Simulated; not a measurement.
AlN:
```yaml
crystal:
  lattice:
    - [0.00000, 2.01828, 2.01828]
    - [2.01828, 0.00000, 2.01828]
    - [2.01828, 2.01828, 0.00000]
  atoms:
    - { symbol: Al, position: [0.00000, 0.00000, 0.00000] }
    - { symbol: N, position: [0.50000, 0.50000, 0.50000] }
```

Relaxed with r²SCAN.

Q: Give charges and volumes of the independent atoms from Bader basins, plane-wave PAW r²SCAN.

A: 

| atom | Bader charge (e) | Bader volume (Å³) |
|---|---|---|
| Al1 | +2.54 | 3.2 |
| N2 | -2.54 | 13.2 |

Space group Fm-3m (rock salt). This is a known high-pressure phase of the composition, computed here at zero pressure and temperature. The r²SCAN relaxation started from an orthorhombic cell and ended in rock salt; whether a distortion lowers the energy is not shown. The volume moved by -17 % from the start of the relaxation.

Potentials: the earlier of the program's two PAW sets. The files were generated under PBE; for other functionals the program regenerates the frozen cores, and for LDA and PBEsol the local potential too.
